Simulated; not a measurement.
# Is this CrWN₂ stable against decomposition?

All numbers below come from DFT PBE, scalar-relativistic, plane waves, PAW. Settings: cutoff 420 eV, Γ-centred meshes spaced at most about 0.3 Å⁻¹, and about 0.25 Å⁻¹ or finer for metals (2π included), Gaussian smearing. Cells run with spin keep no moment; the others have no spin polarisation.

The zero of energy is the elements' standard structures at the same level (N₂ as a molecule); no fitted shifts are applied.

Temperature and zero-point effects are left out. These runs have no spin–orbit coupling, which can matter for W.

The competitors are the elements and 12 reference phases of this chemical system (from databases or known types, among them Cr2N, Cr3N2, Cr3N4, CrN, CrN2, CrW, CrW3, CrWN2), relaxed at the same level; other known phases may be missing.

The candidate was reached from: random cell.

Space group P-3m1 (No. 164). a = 2.802 Å, b = 2.802 Å, c = 5.437 Å, α = 90.00°, β = 90.00°, γ = 120.00°
```tsv
atom	site	symmetry	x	y	z
Cr	1b	-3m.	0.0000	0.0000	0.5000
W	1a	-3m.	0.0000	0.0000	0.0000
N	2d	3m.	0.3333	0.6667	0.7333
```

Question: Into what would it decompose?

Answer: Its formation energy is -0.320 eV/atom. The lowest competing mixture at this composition is this:

```
phase      space group             source  share of atoms  ΔE_f (eV/atom)
 Cr2N  P-31m (No. 162)                COD          0.3750          -0.386
 W2N3       Cm (No. 8)  Materials Project          0.6250          -0.440
```

The mixture lies at -0.420 eV/atom, and the candidate lies 100 meV/atom above it. The candidate matches no cell in the subsets of the Crystallography Open Database and the Materials Project at hand. It is metastable at best. Whether it is a true minimum wasn't tested by phonons.
